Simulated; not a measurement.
MgZn3S4:
Space group Pm (No. 6); a = 6.277 Å, b = 3.833 Å, c = 6.660 Å, α = γ = 90.00°, β = 90.04°

| atom | site | symmetry | x | y | z |
|---|---|---|---|---|---|
| Mg | 1a | m | 0.4999 | 0.0000 | 0.6663 |
| Zn | 1b | m | 0.4995 | 0.5000 | 0.1673 |
| Zn | 1b | m | 0.9999 | 0.5000 | 0.8368 |
| Zn | 1a | m | 0.9991 | 0.0000 | 0.3293 |
| S | 1a | m | 0.1110 | 0.0000 | 0.6650 |
| S | 1b | m | 0.1273 | 0.5000 | 0.1672 |
| S | 1b | m | 0.6312 | 0.5000 | 0.8450 |
| S | 1a | m | 0.6282 | 0.0000 | 0.3230 |

Relaxed at zero pressure with PBEsol (plane waves, PAW).

Task: The volume is lowered by 3 % and shape and atoms relax at that volume. What pressure results, and how do the axes share the change?

Result: 2.4 GPa; a -0.9 %, b -1.1 %, c -1.0 %; the energy rises by 4 meV/atom.

Task: The gap sampled on the k-mesh is 2.30 eV before. And after?

Result: 2.42 eV.

Task: Give the new structure.

Result: 
Space group Pm (No. 6); a = 6.2177 Å, b = 3.7918 Å, c = 6.5925 Å, α = γ = 90.00°, β = 90.04°

```json
[
 {"atom": "Mg", "site": "1a", "symmetry": "m", "x": "0.4996", "y": "0.0000", "z": "0.6662"},
 {"atom": "Zn", "site": "1b", "symmetry": "m", "x": "0.4989", "y": "0.5000", "z": "0.1677"},
 {"atom": "Zn", "site": "1b", "symmetry": "m", "x": "0.0002", "y": "0.5000", "z": "0.8367"},
 {"atom": "Zn", "site": "1a", "symmetry": "m", "x": "0.9991", "y": "0.0000", "z": "0.3292"},
 {"atom": "S", "site": "1a", "symmetry": "m", "x": "0.1113", "y": "0.0000", "z": "0.6647"},
 {"atom": "S", "site": "1b", "symmetry": "m", "x": "0.1273", "y": "0.5000", "z": "0.1671"},
 {"atom": "S", "site": "1b", "symmetry": "m", "x": "0.6314", "y": "0.5000", "z": "0.8450"},
 {"atom": "S", "site": "1a", "symmetry": "m", "x": "0.6283", "y": "0.0000", "z": "0.3233"}
]
```

The phase is kept; no other phase was compared at this pressure.

The first step of the workflow began from a Materials Project structure, measured or hypothetical; the Crystallography Open Database copy checked does not list it. With Mg and Zn taken as one species the cell has the higher symmetry P6_3mc, so it may be an ordered model of a mixed-site phase. Whether it is the stable phase at ambient conditions was not checked. The PBEsol relaxation kept the symmetry of its start; of distortions, only those at the zone centre were tested.

Potentials: the later of the program's two PAW sets.
